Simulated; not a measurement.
AlCrB (Cmcm), relaxed with PBEsol (plane waves, PAW): a = 2.9668 Å, b = 13.8310 Å, c = 2.9460 Å, α = β = γ = 90.00°.

ΔH_f (eV/atom): -0.41

Task: The same phase is relaxed and computed with r²SCAN in the same code. What are the cell and these values now?

Result: a = 2.985 Å, b = 13.803 Å, c = 2.948 Å, α = β = γ = 90.00°.

- ΔH_f (eV/atom): -0.33

Typed or built starts, not in the databases checked: AlCrB, Cmcm (Al on 4c, B on 4c, Cr on 4c). Began spin-polarised and lost the moments: AlCrB, Cmcm (Al on 4c, B on 4c, Cr on 4c) with PBEsol; AlCrB, Cmcm (Al on 4c, B on 4c, Cr on 4c) with r²SCAN. All cells were relaxed under the symmetry of their starts (and spin orders); stability against distortions was not tested throughout.

Potentials: the earlier of the program's two PAW sets. The files were generated under PBE; for other functionals the program regenerates the frozen cores, and for LDA and PBEsol the local potential too.

The program is a plane-wave DFT code.

Formation energies count from the lowest solids of the elements computed at the same level, not from gases.
